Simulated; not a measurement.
ZnS (zinc blende, F-43m), the unnamed program at the PBEsol level (PAW): ε∞ = 6.08, cell volume 38.42 Å³. Infrared-active transverse modes:

| ω_TO (cm⁻¹) | oscillator strength S_xx (e²/amu) |
|---|---|
| 278.7 | 0.1754 |

Problem. Compute the static dielectric constant.

Solution. Each mode adds (4.921e7/V) S/ω²: 2.89. So ε0 = 8.98.

Problem. What LO frequency does the Lyddane–Sachs–Teller relation give?

Solution. ω_LO = ω_TO √(ε0/ε∞) = 338 cm⁻¹.

The PBEsol relaxation kept the symmetry of its start; phonons on a q-mesh show no instability.

Potentials: the earlier of the program's two PAW sets. The files were generated under PBE; for other functionals the program regenerates the frozen cores, and for LDA and PBEsol the local potential too.
